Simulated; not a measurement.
AlRh (CsCl type), relaxed with PBEsol (plane waves, PAW): a = b = c = 2.9715 Å, α = β = γ = 90.00°.

* **ΔH_f (eV/atom)**: -1.09
* **B₀ by P(V) fit (GPa)**: 212
* **K_Hill (GPa)**: 212
* **G_Hill (GPa)**: 104
* **Θ_D (K)**: 502

The same phase is relaxed and computed with r²SCAN in the same code. What are the cell and these values now?

a = b = c = 2.977 Å, α = β = γ = 90.00°.

ΔH_f (eV/atom): -1.17
B₀ by P(V) fit (GPa): 215
K_Hill (GPa): 215
G_Hill (GPa): 111
Θ_D (K): 517

Standing as an ambient phase not checked: AlRh, CsCl type. All cells were relaxed under the symmetry of their starts (and spin orders); stability against distortions was not tested throughout. Rows with no word on spin ran without spin polarisation. Scalar-relativistic: spin–orbit coupling is off unless named, which matters more the heavier the elements.

Potentials: the earlier of the program's two PAW sets. The files were generated under PBE; for other functionals the program regenerates the frozen cores, and for LDA and PBEsol the local potential too.

The program is a plane-wave DFT code.

Formation energies count from the lowest solids of the elements computed at the same level, not from gases.
